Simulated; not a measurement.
Structure search for HfPdSe2

These are results of DFT PBE, scalar-relativistic, plane waves, PAW, not measurements. Settings: cutoff 420 eV, Γ-centred meshes spaced at most about 0.3 Å⁻¹, and about 0.25 Å⁻¹ or finer for metals (2π included), Gaussian smearing. No spin polarisation.

Formation energies are uncorrected and refer to the elements' standard structures at the same level.

All energies are static (0 K, no zero-point motion). Only the structures computed here compete, so a lower one can exist. Spin–orbit coupling, which can matter for Hf, is left out. The reference form of Se is held partly by dispersion forces, which this level lacks.

Invented guesses were relaxed alike, and ends that match in structure were merged. ΔE counts from the first row. Coordination counts Se atoms around Hf and Pd (those within 1.25 times the shortest such distance or 1.15 times the sum of covalent radii). The ends were matched against large subsets of the Crystallography Open Database and the Materials Project, so a missing match doesn't prove that a structure is unreported.

```
#          reached from  type and space group  atoms  Å³/atom  coordination  ΔE (meV/atom)  gap on mesh (eV)  in databases
1    LiVS2 type (P-3m1)       P-3m1 (No. 164)      4     20.0    Hf 6, Pd 6              0              0.00      no match
2  TaInSe2 type (P-6m2)       P-6m2 (No. 187)      4     20.1    Hf 6, Pd 6            125              0.00      no match
3  InGaAs2 type (P-4m2)       P-4m2 (No. 115)      4     25.5    Hf 4, Pd 4            218              0.00      no match
4  HfZrC2 type (P4/mmm)      P4/mmm (No. 123)      4     19.9    Hf 6, Pd 6            236              0.00      no match
5           random cell      P4/mmm (No. 123)      4     20.5    Hf 4, Pd 4            563              0.00      no match
```

The lowest: Space group P-3m1 (No. 164), trigonal, a = 3.798 Å, c = 6.397 Å. Hf has 6 Se at 2.71 Å and 2 Pd at 3.20 Å; around Pd lie 6 Se at 2.72 Å and 2 Hf at 3.20 Å; Se has 3 Hf at 2.71 Å and 3 Pd at 2.72 Å. Its energy over the elements is −0.84 eV/atom. It lies below the elements, which doesn't yet make it stable against other compounds or structures. An observed structure of this formula, if there is one, may be missing.

```
Hf Pd Se
1.0
     3.79776    0.00000    0.00000
    -1.89888    3.28895    0.00000
     0.00000    0.00000    6.39678
Hf Pd Se
1 1 2
Cartesian
  0.0000 0.0000 3.1984
  0.0000 0.0000 0.0000
  0.0000 2.1926 1.6015
  1.8989 1.0963 4.7952
```

The second: Space group P-6m2 (No. 187), hexagonal, a = 3.685 Å, c = 6.834 Å. Hf has 6 Se at 2.71 Å and 2 Pd at 3.42 Å; Pd is surrounded by 6 Se at 2.75 Å and 2 Hf at 3.42 Å; Se is surrounded by 3 Hf at 2.71 Å and 3 Pd at 2.75 Å. Counting Se atoms around Hf and Pd, the first and the second both have Hf 6, Pd 6. Cells relaxed within their symmetry can be saddle points.

```yaml
crystal:
  lattice:
    - [3.68476, 0.00000, 0.00000]
    - [-1.84238, 3.19110, 0.00000]
    - [0.00000, 0.00000, 6.83379]
  atoms:
    - { symbol: Hf, position: [0.00000, 0.00000, 0.00000] }
    - { symbol: Pd, position: [0.00000, 0.00000, 0.50000] }
    - { symbol: Se, position: [0.66667, 0.33333, 0.24512] }
    - { symbol: Se, position: [0.66667, 0.33333, 0.75488] }
```

Some structure types and database cells were kept out of the candidates from the start, so a known form may be missing.
